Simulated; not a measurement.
A plane-wave DFT run (scalar-relativistic PAW potentials unless the input names others): input and command.

```yaml
crystal:
  lattice:
    - [4.0045456161, 0.0, 0.0]
    - [0.0, 4.0045456161, 0.0]
    - [0.0, 0.0, 7.2038622727]
  atoms:
    - { symbol: Tl, position: [0.5, 0.5, 0.0] }
    - { symbol: P, position: [0.0, 0.0, 0.5] }
    - { symbol: Pt, position: [0.0, 0.5, 0.303495093] }
    - { symbol: Pt, position: [0.0, 0.5, 0.696504907] }
    - { symbol: Pt, position: [0.5, 0.0, 0.303495093] }
    - { symbol: Pt, position: [0.5, 0.0, 0.696504907] }
    - { symbol: Pt, position: [0.0, 0.0, 0.0] }
basis:
  ecutwfc: 420
kpoints:
  mp_grid: { grid: [10, 10, 6] }
hamiltonian:
  xc: pbe
scf:
  occupations: { method: gaussian, width: 0.1 }
  conv_thr: 60
  max_iter: 100
output:
  forces: true
  eigenvalues: true
  stress: true
```

```bash
dft run input.yaml --threads 1 --pin off --max-ram 2560MiB --backend cpu --events-out ev --progress --plain --runs-dir out
```

Problem. Will this input run?

Solution. The program refuses it, because of a keyword of another program (scf.conv_thr: not typed → 60). Without that key it is accepted.

Abridged log:
```
Error: YAML parse error: error: line 22 column 3: unknown field `conv_thr`, expected one of max_iter, algorithm, n_extra_bands, self_checks, convergence, lower_state_search, omitted_lower_state_checks, lower_solution_reach, mixing, occupations, eigensolver, initial_density, exx
  --> <input>:22:3
   |
20 | scf:
21 |   occupations: { method: gaussian, width: 0.1 }
22 |   conv_thr: 60
   |   ^ unknown field `conv_thr`, expected one of max_iter, algorithm, n_extra_bands, self_checks, convergence, lower_state_search, omitted_lower_state_checks, lower_solution_reach, mixing, occupations, eigensolver, initial_density, exx
23 |   max_iter: 100
24 | output:
   |
```